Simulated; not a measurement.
The cell whose phonons are given is a generated cell of Te2Mo: the first start was made by placing the elements on the sites of a structure type, and the end was not matched to a known phase here, so it may be hypothetical. Known forms of Te2Mo include space group No. 194.

Phonons of a relaxed structure of Te$_{2}$Mo by density-functional perturbation theory (low response-accuracy setting, no LO–TO term) at the zone centre. The numbers are results of PBE (plane waves to 420 eV, PAW, scalar-relativistic), not measurements. Γ-centred k-mesh 10×10×10, Fermi–Dirac smearing 0.05 eV. The values are rounded to 5 cm⁻¹; in metals and narrow-gap cells they move by 10 % and more with mesh and smearing.

Space group I4₁/amd, origin choice 1 (No. 141); a = b = 5.195 Å, c = 14.244 Å, α = β = γ = 90.00°

```csv
atom,site,symmetry,x,y,z
Mo,4b,-4m2,0.0000,0.0000,0.5000
Te,8e,2mm.,0.0000,0.0000,0.3063
```
(The calculation used a cell of 6 atoms; values per cell refer to that cell.)

Space group I4₁/amd (No. 141).

```
q                                           wavenumbers (cm⁻¹; i marks imaginary)
-  ------------------------------------------------------------------------------
Γ  0 (×3), 25 (×2), 80 (×2), 85 (×2), 100, 120, 140, 175 (×2), 190, 195 (×2), 200
```

No instability shows at these points (nothing beyond 15i cm⁻¹, the threshold used here). Other wavevectors were not sampled, so this does not prove stability.

No spin polarisation in the result. A magnetic state may lie lower.
